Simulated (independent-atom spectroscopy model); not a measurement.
**Angle-resolved photoemission from 0.43 nm GaN on SiO₂**

Calculated: angle-resolved photoelectron peak ratio of a uniform film on a substrate, with effective attenuation lengths from TPP-2M inelastic mean free paths (nominal band gaps) corrected for elastic scattering by the single-scattering albedo, Dirac-Hartree-Slater cross sections, magic-angle geometry in the dipole approximation. Angles are from the surface normal. Film GaN (6.08 g/cm³) on SiO₂ (2.2 g/cm³), photon energy 5414.7 eV, peaks Ga 2s (film) and Si 1s (substrate).

Attenuation lengths: 5.39 nm for the film peak in the film, 4.76 nm for the substrate peak in the film and 8.08 nm in the substrate.

The ratio is R = R∞·[1 − exp(−d/(L_f cos θ))]/exp(−d/(L_s cos θ)), with L_f and L_s the first two lengths and R∞ = 1.154 the ratio of the bulk signals, which holds the third.

```tsv
emission angle (°)	film/substrate ratio
0	0.0968
10	0.0984
20	0.103
30	0.113
40	0.128
45	0.140
50	0.155
55	0.175
```
